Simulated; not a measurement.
A starting guess for CdS:

```
CELL_PARAMETERS angstrom
      4.13559     0.00000     0.00000
     -2.06779     3.58152     0.00000
      0.00000     0.00000     6.77313
ATOMIC_POSITIONS crystal
  Cd 0.66667 0.33333 0.00000
  Cd 0.33333 0.66667 0.50000
  S  0.66667 0.33333 0.62520
  S  0.33333 0.66667 0.12520
```

Problem. What pressure and largest force component does plane-wave PAW PBEsol find here?

Solution. -0.9 GPa and 0.01 eV/Å.

Problem. Cell and atoms are relaxed under the start's symmetry. What changes?

Solution. The volume shrinks by 1.6 % and the energy changes by -1 meV/atom; space group P6_3mc. Structure at the end of this first relaxation, on a coarse k-mesh:
```
CELL_PARAMETERS angstrom
      4.12075     0.00000     0.00000
     -2.06038     3.56868     0.00000
      0.00000     0.00000     6.71584
ATOMIC_POSITIONS crystal
  Cd 0.66667 0.33333 0.00053
  Cd 0.33333 0.66667 0.50053
  S  0.66667 0.33333 0.62467
  S  0.33333 0.66667 0.12467
```

The cell was relaxed with PBEsol under the symmetry of its start.

Potentials: the later of the program's two PAW sets.
